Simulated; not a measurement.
Y$_{2}$CF$_{2}$:
```xyz
5
Lattice="3.5739 0.0000 0.0000 -1.7869 3.0951 0.0000 0.0000 0.0000 36.0000" Properties=species:S:1:pos:R:3 pbc="T T F"
F      0.0000     2.0634    15.4562
Y      1.7869     1.0317    16.6278
C      0.0000     0.0000    18.0000
Y      0.0000     2.0634    19.3722
F      1.7869     1.0317    20.5438
```
Free-standing layer in the xy plane with vacuum along z and no interaction between images.

Relaxed with PBE. Independent particles, no excitons; A = (ω/c) L ε₂ for a thin sheet at normal incidence, 0.1 eV broadening.

Tabulate the absorbance from DFT-PBE with PAW potentials.



| E (eV) | A xx (%) |
|---|---|
| 0.2 | 0.0 |
| 0.4 | 0.0 |
| 0.6 | 0.0 |
| 0.8 | 0.0 |
| 1.0 | 0.0 |
| 1.2 | 0.4 |
| 1.4 | 6.2 |
| 1.6 | 5.9 |
| 1.8 | 5.3 |
| 2.0 | 4.9 |
| 2.2 | 4.5 |
| 2.4 | 4.4 |
| 2.6 | 4.5 |
| 2.8 | 5.9 |
| 3.0 | 3.9 |
| 3.2 | 5.9 |
| 3.4 | 3.8 |
| 3.6 | 3.3 |
| 3.8 | 3.1 |
| 4.0 | 2.9 |
| 4.2 | 2.8 |
| 4.4 | 2.7 |
| 4.6 | 5.7 |
| 4.8 | 4.6 |
| 5.0 | 4.0 |
| 5.2 | 6.5 |
| 5.4 | 6.6 |
| 5.6 | 7.1 |
| 5.8 | 6.1 |
| 6.0 | 14.9 |
| 6.2 | 16.5 |
| 6.4 | 15.3 |
| 6.6 | 11.7 |
| 6.8 | 12.8 |
| 7.0 | 10.4 |
| 7.2 | 7.9 |
| 7.4 | 8.8 |
| 7.6 | 11.1 |
| 7.8 | 12.7 |
| 8.0 | 11.7 |

Space group P-3m1 (M2XT2 MXene (fcc sites)-type). The layer was typed in or built on a layer type; whether it exists free-standing was not checked. Symmetry was held in the PBE relaxation; whether a distortion lowers the energy is not shown. The run is not spin-polarised.

Potentials: the later of the program's two PAW sets.
